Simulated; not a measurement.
Problem. Each is relaxed and computed with LDA in a plane-wave PAW code. Which is the only one with a gap?
A) K2LiRhF6, Fm-3m (K on 8c, Li on 4b, Rh on 4a, F on 24e)
B) Sr3Li4Sb4, Immm (Pearson symbol oI22)
C) La2B4Rh5, Fmmm (Pearson symbol oF44)
D) Li4H4Rh, I4/m (Li on 8h, H on 8h, Rh on 2a)

Solution. A, K2LiRhF6, Fm-3m (K on 8c, Li on 4b, Rh on 4a, F on 24e). K2LiRhF6: gap 1.97 eV; Li4H4Rh: metal; La2B4Rh5: metal; Sr3Li4Sb4: metal. Standing as an ambient phase not checked: K2LiRhF6, Fm-3m (K on 8c, Li on 4b, Rh on 4a, F on 24e); Li4H4Rh, I4/m (Li on 8h, H on 8h, Rh on 2a); La2B4Rh5, Fmmm (Pearson symbol oF44); Sr3Li4Sb4, Immm (Pearson symbol oI22). All cells were relaxed under the symmetry of their starts (and spin orders); stability against distortions was not tested throughout. Rows with no word on spin ran without spin polarisation. Spin–orbit coupling is left out wherever it is not named.

Potentials: the later of the program's two PAW sets.
